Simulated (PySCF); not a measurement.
**HO3W+ (SMILES [O]=[W+](=[O])[OH]): values from several kinds of calculation**

```
quantity                    value                     level  conditions
----------------------  ---------  ------------------------  ----------
highest occupied level  -17.01 eV  M06-2X/def2-TZVPD, PySCF         [1]
highest occupied level  -13.76 eV     PBE/def2-TZVPD, PySCF         [1]
highest occupied level  -15.36 eV    PBE0/def2-TZVPD, PySCF         [1]
orbital gap               7.18 eV  M06-2X/def2-TZVPD, PySCF         [1]
orbital gap               2.50 eV     PBE/def2-TZVPD, PySCF         [1]
orbital gap               4.84 eV    PBE0/def2-TZVPD, PySCF         [1]
```

[1] gas phase, geometry PBE0-D3(BJ)/def2-SVP.

Levels differ between rows, so values are not all on one footing.
